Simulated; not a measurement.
**Data sheet: Ta2O5 (DFT)**

Ta2O5:
```
CELL_PARAMETERS angstrom
      3.66927     0.00000     0.00000
      0.00000     3.85793     0.00000
      0.00000     0.00000     6.43150
ATOMIC_POSITIONS crystal
  Ta 0.50000 0.00000 0.50000
  Ta 0.00000 0.00000 0.00000
  O  0.50000 0.50000 0.50000
  O  0.00000 0.00000 0.67925
  O  0.00000 0.00000 0.32075
  O  0.00000 0.50000 0.00000
  O  0.50000 0.00000 0.00000
```

Space group Pmmm (No. 47); conventional cell a = 3.669 Å, b = 3.858 Å, c = 6.432 Å, α = β = γ = 90.00°.

Method: PBEsol (plane waves, PAW). Structure relaxed to zero pressure with the same functional. Other levels are named where they apply.

### Cell and energy

- Volume per atom: 13.01 Å³
- Density: 8.06 g/cm³
- Formation energy from the elements (no fitted shifts): -2.52 eV/atom

### Electronic structure

- Band gap: 0.32 eV (indirect)
- Valence-band maximum: at R (k = 0.500, 0.500, 0.500 in fractions of the reciprocal vectors)
- Conduction-band minimum: at X (k = 0.500, 0.000, 0.000 in fractions of the reciprocal vectors)
- Smallest direct gap on the standard path: 0.53 eV
- Electron effective mass: 0.23, 0.98, 7.3 mₑ (principal values)
- Electron effective mass with spin–orbit coupling: 0.33, 0.97, 2.8 mₑ (principal values)
- HSE06 gap on the PBEsol cell: 1.57 eV
- Gap with spin–orbit coupling: 0.23 eV

### Mechanics

- Bulk modulus (Birch–Murnaghan fit) = 207 GPa
- Pressure derivative B′ = 4.7
- Elastic constants (relaxed ions, GPa) = C11 = 677, C22 = 798, C33 = 298, C12 = 52.2, C13 = 129, C23 = 28.5, C44 = 43.9, C55 = 40.0, C66 = 77.9
- Mechanical stability = stable (all eigenvalues of C positive)
- Hill bulk and shear moduli = 226 and 104 GPa
- Young's modulus = 270 GPa
- Poisson's ratio = 0.30
- Debye temperature from the elastic constants = 507 K

### Dielectric response

- Electronic dielectric constant ε∞ (DFPT) = 6.92 (xx), 7.68 (yy), 5.25 (zz)
- Born charges (a third of the trace) = Ta +8.57 to +8.61, O -3.70 to -3.24 e

### Phonons

- Highest zone-centre frequency (without LO–TO term): 108.3 meV
- Zone-centre stability: unstable, softest mode 395i cm⁻¹
- Dynamical stability on the path: unstable, down to 398i cm⁻¹

The workflow started from a Materials Project entry (that database holds measured and hypothetical structures alike); the Crystallography Open Database copy checked does not list it. COD files the formula under space group No. 49. Its standing as an ambient phase is unchecked. The PBEsol relaxation kept the symmetry of its start. The run is not spin-polarised. The references are the lowest solids computed at this level, not always the standard phases (solids in place of the gases). Spin–orbit coupling is left out wherever it is not named.

Potentials: the earlier of the program's two PAW sets. The files were generated under PBE; for other functionals the program regenerates the frozen cores, and for LDA and PBEsol the local potential too.
